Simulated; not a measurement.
LaTiO2F:
```cif
data_FLaO2Ti
_chemical_formula_sum 'La1 Ti1 O2 F1'
_space_group_name_H-M_alt 'P 1'
_space_group_IT_number 1
_cell_length_a 3.96819
_cell_length_b 3.96819
_cell_length_c 3.93849
_cell_angle_alpha 90.000
_cell_angle_beta 90.000
_cell_angle_gamma 90.000
loop_
_space_group_symop_operation_xyz
  'x, y, z'
loop_
_atom_site_label
_atom_site_type_symbol
_atom_site_fract_x
_atom_site_fract_y
_atom_site_fract_z
_atom_site_occupancy
La1 La 0.50000 0.50000 0.50000 1
Ti1 Ti 0.00000 0.00000 0.00000 1
O1 O 0.50000 0.00000 0.00000 1
O2 O 0.00000 0.50000 0.00000 1
F1 F 0.00000 0.00000 0.50000 1
```

Relaxed with PBEsol.

Task: Which orbitals make up the states near the Fermi level in PBEsol in a plane-wave PAW code?

Result: Within 0.5 eV of the Fermi level: Ti 3d 45 %, La 5d 25 %, La 4f 22 %. Projections are on Löwdin-orthogonalised atomic valence shells; empty p or d shells of many metals are not among them.

Task: Tabulate the density of states.

Result: States/eV per cell of 5 atoms, in 0.25 eV bins, energy from the Fermi level.

```tsv
E (eV)	total	La 4f	O 2p	Ti 3d
-7.85	0.67	0.00	0.46	0.08
-7.60	2.51	0.01	1.77	0.42
-7.35	2.34	0.01	1.67	0.36
-7.10	2.88	0.01	2.07	0.48
-6.85	4.42	0.02	3.23	0.56
-6.60	3.91	0.03	2.91	0.40
-6.35	3.40	0.04	2.58	0.28
-6.10	5.61	0.07	4.32	0.34
-5.85	6.63	0.09	5.11	0.37
-5.60	4.34	0.06	3.56	0.19
-5.35	2.47	0.03	2.14	0.07
-5.10	2.53	0.03	2.22	0.08
-4.85	2.90	0.05	2.57	0.09
-4.60	2.05	0.03	1.87	0.04
-4.35	0.89	0.02	0.83	0.00
-4.10	0.31	0.01	0.29	0.00
-3.85	0.00	0.00	0.00	0.00
-3.60	0.00	0.00	0.00	0.00
-3.35	0.00	0.00	0.00	0.00
-3.10	0.00	0.00	0.00	0.00
-2.85	0.00	0.00	0.00	0.00
-2.60	0.00	0.00	0.00	0.00
-2.35	0.00	0.00	0.00	0.00
-2.10	0.00	0.00	0.00	0.00
-1.85	0.00	0.00	0.00	0.00
-1.60	0.00	0.00	0.00	0.00
-1.35	0.00	0.00	0.00	0.00
-1.10	0.03	0.00	0.00	0.03
-0.85	0.89	0.05	0.01	0.62
-0.60	1.83	0.17	0.03	1.17
-0.35	2.38	0.28	0.06	1.38
-0.10	3.11	0.48	0.10	1.65
0.15	4.84	0.93	0.15	2.33
0.40	6.30	2.07	0.21	2.01
0.65	9.12	6.71	0.20	1.19
0.90	12.35	10.12	0.23	1.19
1.15	27.66	24.08	0.37	1.88
```

Space group P4/mmm. The start of the workflow was typed in or built on a structure type; neither database checked (COD, Materials Project) lists it. Its standing as an ambient phase is unchecked. The cell was relaxed with PBEsol under the symmetry of its start. At this level the phase is dynamically unstable (imaginary phonons). The workflow began spin-polarised and lost its moments. The cell computed holds one magnetic atom, so no antiferromagnetic order was within reach. The compound may be a true metal, but semilocal functionals without U, or a wrong spin order, can also close a gap. Spin–orbit coupling is left out wherever it is not named.

Potentials: the earlier of the program's two PAW sets. The files were generated under PBE; for other functionals the program regenerates the frozen cores, and for LDA and PBEsol the local potential too.
